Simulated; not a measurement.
## Formation energy of PaSb₃ (AuCu3-type structure)

Method: PBEsol, scalar-relativistic; collinear spin; PAW, 420 eV, Γ-centred 8×8×8 mesh, 0.05 eV Gaussian smearing. The datasets are the program's generated set soft_2.

The cell came from substitution into a structure type; whether the compound takes it is for experiment to say.

Symmetry: Pm-3m, No. 221, cubic system. Conventional cell: a = 4.624 Å, b = 4.624 Å, c = 4.624 Å, α = 90.00°, β = 90.00°, γ = 90.00°. Around Pa (site symmetry m-3m) lie 12 Sb at 3.27 Å. Sb (site symmetry 4/mmm) has 4 Pa at 3.27 Å and 8 Sb at 3.27 Å as nearest neighbours. (Shells end 15 % past the nearest neighbour.)

The elements were computed in their standard states with the same datasets, cutoff and functional (metals past bismuth relaxed, though not below 94.5 % of their measured volumes, the rest of the way estimated from pressure and bulk modulus). Total energies depend on the potentials used, so only differences within one code and one set of settings carry meaning.

Energy of the relaxed cell (4 atoms, smearing extrapolated to zero): -32692.400 eV. Elements, in eV/atom: Pa -13466.883, Sb -6408.086.

Question: What is the formation energy?

Answer: [-32692.400 − (1 × -13466.883 + 3 × -6408.086)] / 4 = -0.31 eV/atom, or -30 kJ per mole of atoms.

The value is for 0 K, without zero-point energy. A negative value shows stability against the elements alone, not against other compounds or structures.

Scalar-relativistic only: spin–orbit splittings of the heavy atoms' levels are missing. The starting moments died out; a magnetic state reached from other starts isn't excluded.

Run times: 5 of the runs behind this (inputs of 4 atoms) needed 3.9 to 8.7 s of wall time each (median 4.2 s), on 4 threads (processor not recorded). Launch command: `dft run input.yaml --threads 4 --pin off --max-ram 4096MiB --backend cpu --events-out ev --progress --plain --runs-dir out`. The program was a development build.
